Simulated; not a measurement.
**Calculated ¹⁴N nuclear quadrupole resonance for CdHgC₄Se₄N₄**

Cell: a measured structure from the Crystallography Open Database (COD), its atoms then relaxed with PBE in this cell.

```cif
data_CdHgC4Se4N4
_symmetry_space_group_name_H-M 'I-4'
_symmetry_Int_Tables_number 82
_cell_length_a 11.6495
_cell_length_b 11.6495
_cell_length_c 4.5128
_cell_angle_alpha 90.000
_cell_angle_beta 90.000
_cell_angle_gamma 90.000
loop_
_atom_site_label
_atom_site_type_symbol
_atom_site_symmetry_multiplicity
_atom_site_Wyckoff_symbol
_atom_site_fract_x
_atom_site_fract_y
_atom_site_fract_z
Cd Cd 2 a 0.0000 0.0000 0.0000
Hg Hg 2 d 0.0000 0.5000 0.7500
C C 8 g 0.0849 0.7713 0.6130
Se Se 8 g 0.1308 0.6438 0.4192
N N 8 g 0.0554 0.8551 0.7345
```

One atom of each set is listed; the run and its k-mesh use a cell of 14 atoms with edges of 8.54, 8.54, 8.54 Å.

Method: Kohn–Sham DFT, r2SCAN, plane waves and PAW, scalar-relativistic, 500 eV cutoff, Γ-centred 7×7×7 k-points, Fermi–Dirac smearing 0.02 eV.

¹⁴N: I = 1, Q = 20.44 mb (year-2017 value). Static lattice, zero field.

Question: Predict the zero-field ¹⁴N lines of each site.

Answer: For I = 1 the lines are ν± = (3/4)|C_Q|(1 ± η/3) and ν₀ = |C_Q|η/2.

| site | atoms | V_zz (10²¹ V/m²) | C_Q (MHz) | η | line frequencies (MHz) |
| --- | --- | --- | --- | --- | --- |
| N | 4 | -3.17 | -1.57 | 0.53 | 0.415, 0.967, 1.38 |

At N V_zz points along the shorter of its two bonds, to C (within 2°).

The largest force is 0.9 eV/Å, so the atoms aren't at the calculated equilibrium and relaxing them would move these values. Without spin–orbit coupling (the program notes it for Cd) the gradients can shift by some per cent, and by up to a factor of two, as the program warns. The database entry as given showed forces above 3 eV/Å or a pressure above 30 GPa, though relaxing it moves no atom far.

Hardware: 1 thread of Arm Neoverse V2 (aarch64; 28 cores open to the job, memory cap 3.0 GiB, no GPU), a shared host with a load of 0.8 a core. Wall time 6.1 min, CPU time 6.1 min, peak memory 2.1 GiB.
